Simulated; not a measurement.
Does relaxation matter for the field gradients of CdSe with Na replacing Cd?

Start: a supercell of CdSe (wurtzite type, P6_3mc) built from a COD entry (the entry's cell lengths or inner coordinates differ somewhat from later room-temperature determinations), with all atoms left at the host's positions.

```yaml
crystal:
  lattice:
    - [12.90000, 0.00000, 0.00000]
    - [-4.30000, 7.44782, 0.00000]
    - [0.00000, 0.00000, 14.04000]
  atoms:
    - { symbol: Na, position: [0.11111, 0.33333, 0.00000] }
    - { symbol: Cd, position: [0.11111, 0.33333, 0.50000] }
    - { symbol: Cd, position: [0.11111, 0.83333, 0.00000] }
    - { symbol: Cd, position: [0.11111, 0.83333, 0.50000] }
    - { symbol: Cd, position: [0.44444, 0.33333, 0.00000] }
    - { symbol: Cd, position: [0.44444, 0.33333, 0.50000] }
    - { symbol: Cd, position: [0.44444, 0.83333, 0.00000] }
    - { symbol: Cd, position: [0.44444, 0.83333, 0.50000] }
    - { symbol: Cd, position: [0.77778, 0.33333, 0.00000] }
    - { symbol: Cd, position: [0.77778, 0.33333, 0.50000] }
    - { symbol: Cd, position: [0.77778, 0.83333, 0.00000] }
    - { symbol: Cd, position: [0.77778, 0.83333, 0.50000] }
    - { symbol: Cd, position: [0.22222, 0.16667, 0.25000] }
    - { symbol: Cd, position: [0.22222, 0.16667, 0.75000] }
    - { symbol: Cd, position: [0.22222, 0.66667, 0.25000] }
    - { symbol: Cd, position: [0.22222, 0.66667, 0.75000] }
    - { symbol: Cd, position: [0.55556, 0.16667, 0.25000] }
    - { symbol: Cd, position: [0.55556, 0.16667, 0.75000] }
    - { symbol: Cd, position: [0.55556, 0.66667, 0.25000] }
    - { symbol: Cd, position: [0.55556, 0.66667, 0.75000] }
    - { symbol: Cd, position: [0.88889, 0.16667, 0.25000] }
    - { symbol: Cd, position: [0.88889, 0.16667, 0.75000] }
    - { symbol: Cd, position: [0.88889, 0.66667, 0.25000] }
    - { symbol: Cd, position: [0.88889, 0.66667, 0.75000] }
    - { symbol: Se, position: [0.11111, 0.33333, 0.19250] }
    - { symbol: Se, position: [0.11111, 0.33333, 0.69250] }
    - { symbol: Se, position: [0.11111, 0.83333, 0.19250] }
    - { symbol: Se, position: [0.11111, 0.83333, 0.69250] }
    - { symbol: Se, position: [0.44444, 0.33333, 0.19250] }
    - { symbol: Se, position: [0.44444, 0.33333, 0.69250] }
    - { symbol: Se, position: [0.44444, 0.83333, 0.19250] }
    - { symbol: Se, position: [0.44444, 0.83333, 0.69250] }
    - { symbol: Se, position: [0.77778, 0.33333, 0.19250] }
    - { symbol: Se, position: [0.77778, 0.33333, 0.69250] }
    - { symbol: Se, position: [0.77778, 0.83333, 0.19250] }
    - { symbol: Se, position: [0.77778, 0.83333, 0.69250] }
    - { symbol: Se, position: [0.22222, 0.16667, 0.44250] }
    - { symbol: Se, position: [0.22222, 0.16667, 0.94250] }
    - { symbol: Se, position: [0.22222, 0.66667, 0.44250] }
    - { symbol: Se, position: [0.22222, 0.66667, 0.94250] }
    - { symbol: Se, position: [0.55556, 0.16667, 0.44250] }
    - { symbol: Se, position: [0.55556, 0.16667, 0.94250] }
    - { symbol: Se, position: [0.55556, 0.66667, 0.44250] }
    - { symbol: Se, position: [0.55556, 0.66667, 0.94250] }
    - { symbol: Se, position: [0.88889, 0.16667, 0.44250] }
    - { symbol: Se, position: [0.88889, 0.16667, 0.94250] }
    - { symbol: Se, position: [0.88889, 0.66667, 0.44250] }
    - { symbol: Se, position: [0.88889, 0.66667, 0.94250] }
```

Atoms are numbered from 1 in the order listed; like atoms form one site, named after its first atom.

All values are calculated (DFT, PBE, plane waves and PAW, scalar-relativistic, 420 eV cutoff, Γ-centred 2×3×2 k-points, Fermi–Dirac smearing 0.01 eV, cell charge -1), not measured.

The largest force at the start is 0.67 eV/Å. Relaxing the ions at fixed cell moves them by 0.129 Å at most (atom 1, Na) and 0.058 Å rms.

```json
{"site": "Na", "atom": "1", "moved (Å)": "0.129", "first shell before": "4 Se at 2.61–2.70 Å", "first shell after": "4 Se at 2.68–2.69 Å", "V_zz before (10²¹ V/m²)": "0.43", "η before": "0.04"}
{"site": "Cd3", "atom": "3", "moved (Å)": "0.095", "first shell before": "4 Se at 2.61–2.70 Å", "first shell after": "4 Se at 2.59–2.67 Å", "V_zz before (10²¹ V/m²)": "4.79", "η before": "0.26"}
{"site": "Cd4", "atom": "4", "moved (Å)": "0.049", "first shell before": "4 Se at 2.61–2.70 Å", "first shell after": "4 Se at 2.62–2.63 Å", "V_zz before (10²¹ V/m²)": "2.52", "η before": "0.08"}
{"site": "Cd6", "atom": "6", "moved (Å)": "0.040", "first shell before": "4 Se at 2.61–2.70 Å", "first shell after": "4 Se at 2.63–2.64 Å", "V_zz before (10²¹ V/m²)": "2.67", "η before": "0.14"}
{"site": "Cd8", "atom": "8", "moved (Å)": "0.051", "first shell before": "4 Se at 2.61–2.70 Å", "first shell after": "4 Se at 2.63–2.64 Å", "V_zz before (10²¹ V/m²)": "2.68", "η before": "0.14"}
{"site": "Cd12", "atom": "12", "moved (Å)": "0.045", "first shell before": "4 Se at 2.61–2.70 Å", "first shell after": "4 Se at 2.63–2.64 Å", "V_zz before (10²¹ V/m²)": "2.71", "η before": "0.11"}
{"site": "Cd14", "atom": "14", "moved (Å)": "0.058", "first shell before": "4 Se at 2.61–2.70 Å", "first shell after": "4 Se at 2.59–2.65 Å", "V_zz before (10²¹ V/m²)": "1.08", "η before": "0.47"}
{"site": "Cd16", "atom": "16", "moved (Å)": "0.062", "first shell before": "4 Se at 2.61–2.70 Å", "first shell after": "4 Se at 2.59–2.65 Å", "V_zz before (10²¹ V/m²)": "1.10", "η before": "0.47"}
{"site": "Cd17", "atom": "17", "moved (Å)": "0.010", "first shell before": "4 Se at 2.61–2.70 Å", "first shell after": "4 Se at 2.63–2.65 Å", "V_zz before (10²¹ V/m²)": "3.49", "η before": "0.03"}
{"site": "Cd18", "atom": "18", "moved (Å)": "0.048", "first shell before": "4 Se at 2.61–2.70 Å", "first shell after": "4 Se at 2.63–2.64 Å", "V_zz before (10²¹ V/m²)": "2.54", "η before": "0.01"}
{"site": "Cd20", "atom": "20", "moved (Å)": "0.067", "first shell before": "4 Se at 2.61–2.70 Å", "first shell after": "4 Se at 2.63–2.64 Å", "V_zz before (10²¹ V/m²)": "2.61", "η before": "0.01"}
{"site": "Cd22", "atom": "22", "moved (Å)": "0.029", "first shell before": "4 Se at 2.61–2.70 Å", "first shell after": "4 Se at 2.59–2.65 Å", "V_zz before (10²¹ V/m²)": "1.23", "η before": "0.49"}
{"site": "Cd24", "atom": "24", "moved (Å)": "0.095", "first shell before": "4 Se at 2.61–2.70 Å", "first shell after": "4 Se at 2.63–2.64 Å", "V_zz before (10²¹ V/m²)": "2.58", "η before": "0.09"}
{"site": "Se39", "atom": "39", "moved (Å)": "0.024", "first shell before": "4 Cd at 2.61–2.70 Å", "first shell after": "4 Cd at 2.63–2.64 Å", "V_zz before (10²¹ V/m²)": "-2.93", "η before": "0.21"}
{"site": "Se40", "atom": "40", "moved (Å)": "0.059", "first shell before": "3 Cd at 2.61–2.70 Å, 1 Na at 2.61 Å", "first shell after": "3 Cd at 2.59 Å, 1 Na at 2.69 Å", "V_zz before (10²¹ V/m²)": "-18.37", "η before": "0.07"}
{"site": "Se46", "atom": "46", "moved (Å)": "0.118", "first shell before": "1 Na at 2.61 Å, 3 Cd at 2.61–2.70 Å", "first shell after": "3 Cd at 2.59 Å, 1 Na at 2.69 Å", "V_zz before (10²¹ V/m²)": "-17.49", "η before": "0.03"}
```

Question: What are V_zz and η after the relaxation?

Answer: 

| site | atom | V_zz after | η after | change of V_zz |
| --- | --- | --- | --- | --- |
| Na | 1 | 0.19 | 0.93 | – |
| Cd3 | 3 | 4.90 | 0.75 | +0.11 |
| Cd4 | 4 | -0.45 | 0.25 | -2.97 |
| Cd6 | 6 | 0.41 | 0.75 | – |
| Cd8 | 8 | -0.43 | 0.44 | -3.11 |
| Cd12 | 12 | -0.39 | 0.40 | -3.10 |
| Cd14 | 14 | -2.98 | 0.14 | -4.06 |
| Cd16 | 16 | -3.06 | 0.13 | -4.16 |
| Cd17 | 17 | 1.21 | 0.18 | -2.28 |
| Cd18 | 18 | -0.57 | 0.32 | -3.11 |
| Cd20 | 20 | -1.05 | 0.13 | -3.66 |
| Cd22 | 22 | -2.57 | 0.05 | -3.80 |
| Cd24 | 24 | -1.48 | 0.34 | -4.06 |
| Se39 | 39 | -1.47 | 0.56 | +1.46 |
| Se40 | 40 | -16.58 | 0.11 | +1.79 |
| Se46 | 46 | -18.22 | 0.05 | -0.73 |

The largest change of V_zz along a kept axis is on Cd16, from 1.10 to -3.06. In per cent, |V_zz| changes by -65 to +2 on Cd, -50 to +4 on Se (all sites that start above 0.5, bar those whose gradient vanishes or changes sign or whose main axis turns by over 40°). Where |V_zz| stays above 0.1 and the axes keep their order, η moves most on Cd3, from 0.26 to 0.75. On Cd8, Cd24, Se28, Se36, Se34 (not all in the table) V_xx and V_yy change places (or their axes turn by over 50°), so the two values of η hide a larger change. V_zz changes sign on Cd12 (axis turned by 21°), Cd8 (same axis), Cd20 (axis turned by 13°), Cd24 (same axis), Cd18 (same axis), Cd4 (same axis), Cd22 (axis turned by 29°), Cd16 (axis turned by 22°) and 4 more sites (not all in the table). On Cd6, Na, Cd5, Cd9, Cd7, Cd11, Cd13, Cd15 and 17 more sites (not all in the table) the largest principal value lies along another axis in the second run, so the two V_zz can't be compared directly. The table leaves out 32 of the 48 sites, with |V_zz| up to 18.38; their tensors move by 2.93 at most along any direction. The statements above cover all sites. The host's own positions weren't relaxed first, so part of the change far from the defect can be the host's relaxation.

The defect repeats with the cell of 48 atoms, so it feels its images: sites between two images don't show the values beside a lone defect, and zeros or small values of η there can come from the images' arrangement. Cd and Se carry a gradient in the pure host already, so the values there aren't the defect's effect alone. A uniform background compensates the cell's charge. Without spin–orbit coupling (the program notes it for Cd) the gradients can shift by some per cent, and by up to a factor of two, as the program warns.
Before: With a gap of 0.6 eV on this mesh, small gradients can still move by 0.1 × 10²¹ V/m² or more as the k-mesh gets denser. The neighbours have not yet relaxed around the defect (largest force 0.67 eV/Å), so a real crystal will differ.
After: With a gap of 0.7 eV on this mesh, small gradients can still move by 0.1 × 10²¹ V/m² or more as the k-mesh gets denser.

Run times: of two timed runs behind this (inputs of 48 atoms), the shorter took 6.4 min of wall time and the longer 16 min, on 4 threads of Arm Neoverse V1. Launch command: `dft run input.yaml --threads 4 --pin off --max-ram 10240MiB --backend cpu --events-out ev --progress --plain --runs-dir out`. The machines were shared, and the program was a development build.
